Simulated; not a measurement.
Formation energies at 0 K from DFT-PBE with PAW potentials, against the elements in the same set-up, with no fitted corrections:

```json
[
 {"phase": "AlNi3, Cu3Au type", "ΔH_f (eV/atom)": "-0.431"},
 {"phase": "AlNi, CsCl type", "ΔH_f (eV/atom)": "-0.651"}
]
```

Task: Is Al3Ni2, La2O3 or Ni2Al3 type stable against these phases and the elements? Estimate its formation energy too.

Result: Its ΔH_f is -0.611 eV/atom. The lowest competing mixture is 0.80 AlNi + 0.20 Al (fractions of atoms) at -0.521 eV/atom, so it lies 90 meV/atom below it and is stable within this set. The full set behind this holds at least three quarters of the ordered compounds of these elements in the selection from the Crystallography Open Database that was checked; others could change the result.

Spin orders computed, not proven ground states: AlNi3, Cu3Au type ferromagnetic. Standing as an ambient phase not checked: Al3Ni2, La2O3 or Ni2Al3 type. Began spin-polarised and lost the moments: AlNi, CsCl type. All cells were relaxed under the symmetry of their starts (and spin orders); stability against distortions was not tested throughout. Rows with no word on spin ran without spin polarisation.

Potentials: the later of the program's two PAW sets.

Formation energies count from the lowest solids of the elements computed at the same level, not from gases.
